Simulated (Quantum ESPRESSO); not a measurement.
```yaml
crystal:
  lattice:
    - [3.80860, 0.00000, 0.00000]
    - [0.00000, 3.80860, 0.00000]
    - [0.00000, 0.00000, 3.80860]
  atoms:
    - { symbol: H, position: [0.15067, 0.15067, 0.84933] }
    - { symbol: H, position: [0.15067, 0.84933, 0.15067] }
    - { symbol: H, position: [0.84933, 0.84933, 0.84933] }
    - { symbol: H, position: [0.84933, 0.15067, 0.15067] }
    - { symbol: N, position: [0.00000, 0.00000, 0.00000] }
    - { symbol: Cl, position: [0.50000, 0.50000, 0.50000] }
```
The cell was made here from a computed Materials Project entry: H1 and its equivalents moved by 0.04 Å along (-0.58, -0.58, 0.58), space group kept. The parent is H4NCl in P-43m; whether this form has been observed was not checked. Stability against distortions was not tested.

A lattice sum over point charges, one formal value an element (H +1, N -3, Cl -1), with no Sternheimer factor, costs far less than a self-consistent run. Taken along the main axis of each site's self-consistent tensor, it gives:

| site | V along that axis, point charges (a.u.) |
|---|---|
| H (atoms 1, 2, 3, 4) | -0.820 |

### Question
How do the values of PBE PAW (JTH datasets; density from pw.x of a modified build of Quantum ESPRESSO, gradients reconstructed from it by a script) compare?

### Answer
```tsv
site	Vzz, PAW (a.u.)	PAW over point charges
H	0.385	-0.5
```
Along that axis the sign differs on H.  Cores are frozen. Against all-electron runs on small test molecules, this scheme's |Vzz| missed by −3 to +1 % on H.
